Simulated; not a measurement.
GeO2 (rutile), relaxed with PBE (plane waves, PAW): a = b = 4.488 Å, c = 2.905 Å, α = β = γ = 90.00°.

```
Quantity        Result
--------------  ------
gap (eV)          1.22
ΔH_f (eV/atom)   -1.56
```

Problem. The same phase is relaxed and computed with r²SCAN in the same code. What are the cell and these values now?

Solution. a = b = 4.4125 Å, c = 2.8707 Å, α = β = γ = 90.00°.

- gap (eV): 2.49
- ΔH_f (eV/atom): -1.78

All cells were relaxed under the symmetry of their starts (and spin orders); stability against distortions was not tested throughout. Spin–orbit coupling is left out wherever it is not named.

Potentials: the earlier of the program's two PAW sets.

The program is a plane-wave DFT code.

Formation energies count from the lowest solids of the elements computed at the same level, not from gases.
